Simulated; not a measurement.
CdSiN$_{2}$:
```cif
data_CdN2Si
_chemical_formula_sum 'Cd1 Si1 N2'
_space_group_name_H-M_alt 'P 1'
_space_group_IT_number 1
_cell_length_a 5.71518
_cell_length_b 5.71518
_cell_length_c 5.71518
_cell_angle_alpha 29.332
_cell_angle_beta 29.332
_cell_angle_gamma 29.332
loop_
_space_group_symop_operation_xyz
  'x, y, z'
loop_
_atom_site_label
_atom_site_type_symbol
_atom_site_fract_x
_atom_site_fract_y
_atom_site_fract_z
_atom_site_occupancy
Cd1 Cd 0.00000 0.00000 0.00000 1
Si1 Si 0.50000 0.50000 0.50000 1
N1 N 0.77374 0.77374 0.77374 1
N2 N 0.22626 0.22626 0.22626 1
```

Relaxed with PBEsol.

Question: Decompose the optical modes at the zone centre into irreducible representations, and say which are infrared and Raman allowed.

Answer: Point group -3m: Γ_opt = A1g + 2A2u + Eg + 2Eu. Infrared: A2u, Eu. Raman: A1g, Eg.

Question: Assign frequencies (DFPT, plane-wave PAW PBEsol; without the LO–TO term).

Answer: Eu 69, A2u 268, Eg 407, Eu 453, A2u 657, A1g 673 cm⁻¹.

Space group R-3m. The start of the workflow was typed in or built on a structure type; neither database checked (COD, Materials Project) lists it. Its standing as an ambient phase is unchecked. The cell was relaxed with PBEsol under the symmetry of its start; of distortions, only those at the zone centre were tested.

Potentials: the earlier of the program's two PAW sets. The files were generated under PBE; for other functionals the program regenerates the frozen cores, and for LDA and PBEsol the local potential too.
